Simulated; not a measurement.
**From formation energies to a reaction energy: Al4Te**

These are results of DFT PBE, scalar-relativistic, plane waves, PAW, not measurements. All cells share a 420 eV cutoff and Γ-centred k meshes spaced at most about 0.3 Å⁻¹ (about 0.25 or finer for metals, 2π included). No spin polarisation.

The zero of energy is the elements' standard structures at the same level; no fitted shifts are applied.

All energies are static (0 K, no zero-point motion). Weakly bound directions are ill-defined at this level, which has no dispersion term (Al2Te3 P2_1/c). These runs have no spin–orbit coupling, which can matter for Te. The reference form of Te is held partly by dispersion forces, which this level lacks.

A trial structure of Al4Te (reached from: Ba4Rh type (Fd-3m); relaxed: space group Fd-3m (No. 227), a = 9.921 Å) has a formation energy of 0.364 eV/atom. At its composition the lowest mixture among the elements and 5 reference phases computed alike (others may be missing) consists of these:

```
          phase             source  ΔE_f (eV/atom)
     Al (solid)            element           0.000
Al2Te3 (P2_1/c)  Materials Project          -0.456
```

**Question.** Write the balanced decomposition and find its energy per atom, per formula unit and per mole of formula units.

**Answer.** Balancing Al and Te gives 3 Al4Te → 10 Al + Al2Te3. The left side holds 15 atoms, and the products take 10/15 (Al) and 5/15 (Al2Te3) of them. The mixture therefore lies at 10/15 × (0.000) + 5/15 × (-0.456) = -0.152 eV/atom. The reaction energy is -0.152 − (0.364) = -0.516 eV/atom. Times 5 atoms that is -2.580 eV per Al4Te, and times 96.485 it is -249 kJ per mole of Al4Te. Decomposition is downhill, so the trial structure is unstable against this mixture.
